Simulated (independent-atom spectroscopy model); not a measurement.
# Electron backscattering and penetration of DyPO₄

Material: DyPO₄, density 5.94 g/cm³ (from a cell in the Crystallography Open Database). Monte Carlo simulation with 6000 electron tracks, free-atom Dirac elastic cross sections and the Joy-Luo stopping power; no straggling, secondaries or channelling.

Beam tilt 45° from the normal.

| beam (keV) | backscatter coefficient | mean exit energy / beam energy | depth holding 99 % of tracks (nm) | median deposition depth (nm) | radius holding 90 % of exits (nm) |
| --- | --- | --- | --- | --- | --- |
| 2 | 0.38 | 0.70 | 42 | 11 | 24 |
| 10 | 0.44 | 0.74 | 480 | 130 | 280 |
| 50 | 0.46 | 0.77 | 6600 | 1900 | 3900 |

Run: 1.5 s of CPU time on 1 thread of Intel(R) Xeon(R) Processor @ 2.60GHz (shared host), peak memory 0.87 GiB.
